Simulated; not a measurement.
Values for one crystal, relaxed and computed with an electronic-structure code at the PBEsol level (PAW); other levels are named.

* **Volume per atom**: 18.19 Å³
* **Band gap**: 0.84 eV (indirect)
* **Conduction-band minimum**: at M (3 equivalent valleys)
* **Hole effective mass**: 0.15, 7.9, 7.9 mₑ (principal values)
* **Mechanical stability**: stable (all eigenvalues of C positive)
* **Elastic constants (relaxed ions, GPa)**: C11 = 157, C12 = 55.6, C13 = 66.2, C33 = 182, C44 = 50.0
* **Pressure derivative B′**: 4.1

Q: Which of these materials gives this?
A) AlN, wurtzite
B) B6P, R-3m (B on 18h, B on 18h, P on 6c)
C) BAs, P6_222 (B on 3d, As on 3c)
D) AlP, P6_222 (Al on 3d, P on 3c)

A: D, AlP, P6_222 (Al on 3d, P on 3c)

The start of the workflow was typed in or built on a structure type; neither database checked (COD, Materials Project) lists it. It is not the phase usual at ambient conditions (space group No. 216). Symmetry was held in the PBEsol relaxation; of distortions, only those at the zone centre were tested.

Potentials: the earlier of the program's two PAW sets. The files were generated under PBE; for other functionals the program regenerates the frozen cores, and for LDA and PBEsol the local potential too.
